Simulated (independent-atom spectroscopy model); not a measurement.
**ZrGeSe: X-ray fluorescence**

Material: ZrGeSe, density 7.097 g/cm³ (from a cell in the Crystallography Open Database). Calculated with the Sherman equation for a thick sample under monochromatic light: primary fluorescence only, ideal detector. Only a fixed set of main lines is modelled (Kα, Kβ; from Sc Lℓ, Lη, Lα, Lβ1-4,6,15, Lγ1-3; from Gd Mα and Mβ, which are rough), and Siegbahn partners within 80 eV are merged at their weighted mean. Lines under 1 keV or 0.3 % are left out.

Conditions: 17.479 keV photons, incidence 90°, take-off 30° from the surface.

```tsv
energy (keV)	assignment	relative intensity	depth (μm)
9.876	Ge Kα1,2	100.0	9.0
10.980	Ge Kβ1,3	17.4	11
11.101	Ge Kβ2	0.39	11
11.208	Se Kα1,2	93.6	6.3
12.494	Se Kβ1,3	17.4	7.8
12.652	Se Kβ2	0.98	8.0
```

The depth is the 1/e sampling depth of each line in this geometry.

No peak is listed for Zr: its lines are not excited, lie outside the range or fall under the cut.
